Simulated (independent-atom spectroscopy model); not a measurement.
**X-ray reflectivity of MoSe₂ / Au / Al₂O₃ / ZrN / MgO**

Calculated: specular X-ray reflectivity by Parratt recursion with Névot-Croce roughness and Henke factors; no beam divergence or background; θ is the grazing angle of incidence, not 2θ. Photon energy 8047.8 eV; layers from the top.

| layer | density (g/cm³) | thickness (nm) | roughness of its top (nm) |
| --- | --- | --- | --- |
| MoSe₂ | 5.95 | 3.6 | 0.39 |
| Au | 18.32 | 15.4 | 0.33 |
| Al₂O₃ | 3.46 | 5.13 | 0.63 |
| ZrN | 6.13 | 3.78 | 0.48 |
| MgO | 3.58 | substrate | 0.97 |

(θ (°), log₁₀ R): (0.090, -0.01), (0.130, -0.02), (0.170, -0.02), (0.210, -0.03), (0.250, -0.04), (0.290, -0.05), (0.330, -0.06), (0.370, -0.08), (0.410, -0.10), (0.450, -0.14), (0.490, -0.21), (0.530, -0.37), (0.570, -0.82), (0.610, -1.70), (0.650, -1.34), (0.690, -1.46), (0.730, -1.93), (0.770, -2.85), (0.810, -2.97), (0.850, -2.34), (0.890, -2.08), (0.930, -2.05), (0.970, -2.24), (1.010, -2.76), (1.050, -3.02), (1.090, -2.48), (1.130, -2.26), (1.170, -2.30), (1.210, -2.57), (1.250, -3.08), (1.290, -3.18), (1.330, -2.79), (1.370, -2.65), (1.410, -2.74), (1.450, -3.07), (1.490, -3.64), (1.530, -3.68), (1.570, -3.39), (1.610, -3.34), (1.650, -3.48), (1.690, -3.75), (1.730, -4.13), (1.770, -4.60), (1.810, -4.92), (1.850, -4.71), (1.890, -4.42), (1.930, -4.23), (1.970, -4.15), (2.010, -4.21), (2.050, -4.47)

The reflectivity stays below one half from 0.53° on. Away from its ends the grid shows 6 minima deeper than 0.02 in log₁₀ R, and log₁₀ R is -4.5 at 2.05°. Above the critical angle this step would barely resolve the fastest fringes.
